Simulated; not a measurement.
Values for one crystal, relaxed and computed with r²SCAN in a plane-wave PAW code; other levels are named.

```yaml
volume_per_atom: 7.91 Å³
band_gap: 6.85 eV (indirect)
Vibrational entropy at 300 K: 9.2 J/(K·mol of atoms)
debye_temperature_from_the_elastic_constants: 1080 K
Static dielectric constant ε0 (ions relaxed, cell fixed): 8.21 (xx = yy), 8.08 (zz)
Young's modulus: 375 GPa
Bulk modulus (Birch–Murnaghan fit): 220 GPa
```

Q: Which compound is it?
(A) SiO2, P4_12_12 (Si on 4a, O on 8b)
(B) ZrO2, Pnma (Zr on 4c, O on 4c, O on 4c)
(C) AlCuCl4, P-42c (Al on 2d, Cu on 2e, Cl on 8n)
(D) AlBO3, R-3c (Al on 6b, B on 6a, O on 18e)

A: D, AlBO3, R-3c (Al on 6b, B on 6a, O on 18e)

The workflow started from a Materials Project entry (that database holds measured and hypothetical structures alike); the Crystallography Open Database files this formula in space group No. 167, but the cells were not matched. Its standing as an ambient phase is unchecked. The cell was relaxed with r²SCAN under the symmetry of its start; its stability against distortions is not shown here.

Potentials: the later of the program's two PAW sets.
